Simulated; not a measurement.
# Calculated with an electronic-structure code: CsSiSe, settings compared

Run with:

```bash
dft run input.yaml --threads 1 --pin off --max-ram 2560MiB --backend cpu --events-out ev --progress --plain --runs-dir out
```

input.yaml:

```yaml
crystal:
  lattice:
    - [4.19871, 0.0, 0.0]
    - [0.0, 4.19871, 0.0]
    - [0.0, 0.0, 9.685766]
  atoms:
    - { symbol: Si, position: [0.0, 0.0, 0.0] }
    - { symbol: Si, position: [0.5, 0.5, 0.0] }
    - { symbol: Se, position: [0.5, 0.0, 0.6219] }
    - { symbol: Se, position: [0.0, 0.5, 0.3781] }
    - { symbol: Cs, position: [0.5, 0.0, 0.2574] }
    - { symbol: Cs, position: [0.0, 0.5, 0.7426] }
  symmetry: { tolerance: 0.0003 }
kpoints:
  mp_grid: { grid: [4, 4, 2], shift: [0, 0, 0] }
magnetization:
  spin_polarized: false
scf:
  occupations: { method: methfessel_paxton, width: 0.1257 }
hamiltonian:
  pseudopotentials: { kind: paw }
  xc: lda
basis:
  ecutwfc: 420
output:
  forces: true
  stress: true
  eigenvalues: true
```

Origin of the cell: a known structure type with other elements, at an estimated volume, so it need not be a known compound.

Output of this run (shortened):

```
Pseudopotentials: kind: paw
Pseudopotential: Si, paw, valence charge 4, recommended cutoff 420 eV (normal), Si.paw
Pseudopotential: Se, paw, valence charge 16, recommended cutoff 420 eV (normal), Se.paw
Pseudopotential: Cs, paw, valence charge 9, recommended cutoff 420 eV (normal), Cs.paw
Functional definition: SPW92
  exchange = slater_x
  correlation = pw_c
Crystal: 6 atoms, lattice volume = 170.752 Å³
Basis set: ecut = 420 eV, 3333 PW (Γ)
Bands: 35, of which v1, the nominal top of the filled ones, is band 29 counted from 1 (28 counted from 0)
Symmetry: 16 space group operations
Space group: P4/nmm (ITA 129), of the structure as read, at distance tolerance 1.7e-3 Å
k-points: 12 of 32
[… 8 lines left out …]
Initial density: superposition of atomic densities (neutral atoms: chi_scale 0, normalization atom), corrected by the library's trained network
Functional: x = slater, c = lda
SCF iter   1: F=—  HF=-22990.308569 eV  Δρ=1.41e-2  dr2=2.86e0
SCF iter   2: F=—  HF=-22990.192431 eV  S|Δr|=    0.00e0  Δρ=6.82e-3  dr2=7.98e-1
SCF iter   3: F=—  HF=-22990.147366 eV  S|Δr|=    0.00e0  Δρ=1.25e-3  dr2=6.74e-3
SCF iter   4: F=—  HF=-22990.146345 eV  S|Δr|=    0.00e0  Δρ=6.71e-4  dr2=1.45e-3
SCF iter   5: F=—  HF=-22990.145907 eV  S|Δr|=    0.00e0  Δρ=2.61e-4  dr2=6.95e-4
SCF iter   6: F=—  HF=-22990.145856 eV  S|Δr|=    0.00e0  Δρ=1.52e-4  dr2=1.60e-4
SCF iter   7: F=—  HF=-22990.145841 eV  S|Δr|=    0.00e0  Δρ=4.48e-5  dr2=8.28e-6
SCF iter   8: F=—  HF=-22990.145838 eV  S|Δr|=    0.00e0  Δρ=1.00e-5  dr2=4.61e-7
SCF iter   9: F=-22990.145838 eV  HF=-22990.145838 eV  S|Δr|=    0.00e0  Δρ=1.76e-6  dr2=1.35e-8
SCF 1 converged in 9 iterations: F = -22990.145838 eV  dr2 = 1.35e-8
SCF converged after 9 iterations
Stability not checked: this state was not tested for a lower state beside it, because cold or Methfessel-Paxton smearing, or corrected tetrahedra, fill the levels in a way that the test cannot read (fill_not_monotonic; […]
Free energy (F): -22990.145838 eV
Harris-Foulkes:  -22990.145838 eV  (|F-HF|=8.08e-9)
Internal energy: -22990.137023 eV  (E = F + TS)
E sigma→0 (E₀):  -22990.143634 eV
Entropy (-TS):   -0.008815 eV (-1.469 meV/atom)
Fermi energy:    6.503069 eV
--- Per-component energies (eV) ---
  E_band       = -819.492285
  E_kinetic    = 601.306196
  E_local      = -6799.634368  (includes V_loc(G=0)·N_el)
  E_nonlocal   = -1058.360002
  E_hartree    = 3301.759220
  E_xc         = -661.365805
  E_vxc        = -542.948507  (∫ρ·V_xc dr)
  E_paw        = -14430.102524  (= ΣΔE_a)
  E_vpaw       = 376.627704  (= ΣTr[D̂ρ^β])
  E_aug_tail   = -0.001221  (compensation charges beyond the density's cutoff)
  E_ewald      = -3948.883018
  E_core_change = 5.144498  (= ΣΔE_core)
  E_smearing   = -0.008815  (= −TS)
  Σ components = -22990.145838   (vs F -22990.145838, Δ=0.00e0)
--- Forces (eV/Å), atoms counted from 1 ---
  atom   1  Si     0.000000     0.000000    -0.000000
  atom   2  Si     0.000000     0.000000     0.000000
  atom   3  Se     0.000000     0.000000    -0.581210
  atom   4  Se     0.000000     0.000000     0.581210
  atom   5  Cs    -0.000000     0.000000     0.968274
  atom   6  Cs    -0.000000     0.000000    -0.968274
  max |Σ_I F_I| component: 1.11e-16 eV/Å
--- Stress (GPa, compression-positive) ---
       -0.653189       0.000000       0.000000
        0.000000      -0.653189       0.000000
        0.000000       0.000000       1.969912
  P = ⅓ Tr σ = 0.2212 GPa (2.212 kbar)
```

The same input was run again with these changes:

1. `kpoints.mp_grid.shift` [0, 0, 0] → [0.5, 0.5, 0.5]
2. `scf.lower_state_search` default → standard
3. `scf.initial_density.chi_scale` default → 0.1; `hamiltonian.pseudopotentials` { kind: paw } → { kind: paw, source: jth }
4. `hamiltonian.hubbard` default → { sites: [{ species: Se, l: f, u_eff: 30.0 }] }; `scf.max_iter` default → 80

```csv
run,end,SCF iterations,P (GPa),max force component (eV/Å),moment (μB),ΔE(σ→0) (meV/atom)
base,converged,9,0.22,0.968,–,0
1,converged,8,0.19,0.681,–,-2.10
2,converged,9,0.22,0.968,–,0.00
3,converged,9,0.58,0.988,–,–
4,input refused,0,–,–,–,–
```

Energies are compared only where functional, datasets, charge and starting cell are the same.

Caveats of the base run: the k mesh is coarse if the cell is a metal.

Run 3: the cutoff lies below the datasets' advice.

The base run took 4.4 s on 1 thread of Intel(R) Xeon(R) Platinum 8375C CPU @ 2.90GHz (Ice Lake) (shared host), peak memory 0.44 GiB, from the program's own first density.
